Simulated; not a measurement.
InP (zinc blende, F-43m) at seven volumes, plane-wave PAW r²SCAN, scaled uniformly. One row is withheld.

| V (Å³/atom) | P (GPa) | gap on the k-mesh (eV) |
|---|---|---|
| 23.448 | 7.98 | 1.57 |
| 24.221 | ? | ? |
| 24.994 | 2.24 | 1.20 |
| 25.767 | 0.01 | 1.02 |
| 26.540 | -1.88 | 0.85 |
| 27.313 | -3.48 | 0.68 |
| 28.086 | -4.82 | 0.52 |

### Question
Fit the shown pressures and predict the withheld one.

### Answer
P = (3/2)B₀(x^(7/2) − x^(5/2))[1 + (3/4)(B′ − 4)(x − 1)] with x = (V₀/V)^(2/3). Least squares on the six rows gives V₀ = 25.770 Å³/atom, B₀ = 68.2 GPa, B′ = 4.54. At V = 24.221, x = 1.0422 and P = 4.87 GPa. The run itself gave 4.87 GPa.

### Question
Do the same for the gap.

### Answer
A parabola in y = ln(V/V₀) gives E_g = 1.02 + (-5.8)y + (0)y² eV; at y = -0.0620 that is 1.38 eV. The run gave 1.38 eV.

The r²SCAN relaxation kept the symmetry of its start; of distortions, only those at the zone centre were tested. Spin–orbit coupling is left out wherever it is not named.

Potentials: the earlier of the program's two PAW sets. The files were generated under PBE; for other functionals the program regenerates the frozen cores, and for LDA and PBEsol the local potential too.
